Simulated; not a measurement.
Polymorphs of ZrH2Br

All numbers below come from DFT PBE, scalar-relativistic, plane waves, PAW. All cells share a 420 eV cutoff and Γ-centred k meshes spaced at most about 0.3 Å⁻¹ (about 0.25 or finer for metals, 2π included). No spin polarisation.

The zero of energy is the elements' standard structures at the same level (H₂ as a molecule); no fitted shifts are applied. The references include crystalline Br.

Temperature and zero-point effects are left out. The comparison covers the computed candidates alone. In P6/mmm, P4/mmm an odd number of electrons in the primitive cell allows no gap without spin; a larger cell or a magnetic state could open one. A magnetic state wasn't ruled out in cells without spin, among them P6/mmm, P4/mmm. The reference form of Br is held partly by dispersion forces, which this level lacks. With hydrogen, zero-point motion can shift formation energies by some tens of meV/atom.

Invented guesses were relaxed alike, and ends that match in structure were merged. ΔE counts from the first row. Coordination counts Br or H atoms around Zr (for each partner element, those within 1.25 times its shortest distance or 1.15 times the sum of covalent radii, where it is the nearest in units of that sum or under 1.3; a plus sign parts groups by distance over the sum of covalent radii). The ends were matched against large subsets of the Crystallography Open Database and the Materials Project, so a missing match doesn't prove that a structure is unreported.

```
#                               reached from  type and space group  atoms  Å³/atom  coordination  ΔE (meV/atom)  gap on mesh (eV)  in databases                               checks
1  LiTiTe2 type (P-3m1), changed on relaxing      P6/mmm (No. 191)      4     14.6          Zr 8              0              0.00      no match  no imaginary mode on a 2×2×1 q mesh
2                       LiTiO2 type (P6_3mc)      P6_3mc (No. 186)      8     13.2         Zr 10             40              0.00      no match                                    -
3                          CuCN2 type (Cmcm)         Cmcm (No. 63)      8     13.1         Zr 12            142              0.00      no match                                    -
4                     Cr2GaC type (P6_3/mmc)    P6_3/mmc (No. 194)      8     12.7         Zr 12            437              0.00      no match                                    -
5                      Zn2PdAu type (P4/mmm)      P4/mmm (No. 123)      4     13.2        Zr 2+8            487              0.00      no match                                    -
```

The lowest: Space group P6/mmm (No. 191), hexagonal, a = 3.578 Å, c = 5.267 Å. Zr has 6 H at 2.07 Å and 2 Br at 2.63 Å; around H lie 3 H at 2.07 Å and 3 Zr at 2.07 Å; around Br lie 2 Zr at 2.63 Å. Its energy over the elements is −0.60 eV/atom. Whether it is stable depends on the other phases of the system, which aren't compared here. An observed structure of this formula, if there is one, may be missing.

```xyz
4
Lattice="3.5777 0.0000 0.0000 -1.7889 3.0984 0.0000 0.0000 0.0000 5.2671" Properties=species:S:1:pos:R:3 pbc="T T T"
Zr    0.0000    0.0000    0.0000
H     0.0000    2.0656    0.0000
H     1.7889    1.0328    0.0000
Br    0.0000    0.0000    2.6335
```

The second: Space group P6_3mc (No. 186), hexagonal, a = 3.507 Å, c = 9.930 Å. Around Zr lie 6 H at 2.03–2.11 Å and 4 Br at 2.81–2.95 Å; H on its first site is surrounded by 3 H at 2.10 Å, 3 Zr at 2.11 Å, 1 Br at 2.75 Å and 3 Br at 3.00 Å; H on its second site is surrounded by 3 Zr at 2.03 Å, 3 H at 2.10 Å and 3 Br at 2.98 Å; Br has 1 H at 2.75 Å, 4 Zr at 2.81–2.95 Å and 6 H at 2.98–3.00 Å. Counting Br or H atoms around Zr, the first has Zr 8 and the second has Zr 10. Cells relaxed within their symmetry can be saddle points.

```yaml
crystal:
  lattice:
    - [3.50715, 0.00000, 0.00000]
    - [-1.75357, 3.03728, 0.00000]
    - [0.00000, 0.00000, 9.92988]
  atoms:
    - { symbol: Zr, position: [0.66667, 0.33333, 0.72344] }
    - { symbol: Zr, position: [0.33333, 0.66667, 0.22344] }
    - { symbol: H, position: [0.66667, 0.33333, 0.28399] }
    - { symbol: H, position: [0.00000, 0.00000, 0.72677] }
    - { symbol: H, position: [0.00000, 0.00000, 0.22677] }
    - { symbol: H, position: [0.33333, 0.66667, 0.78399] }
    - { symbol: Br, position: [0.66667, 0.33333, 0.00685] }
    - { symbol: Br, position: [0.33333, 0.66667, 0.50685] }
```

Some structure types and database cells were kept out of the candidates from the start, so a known form may be missing.
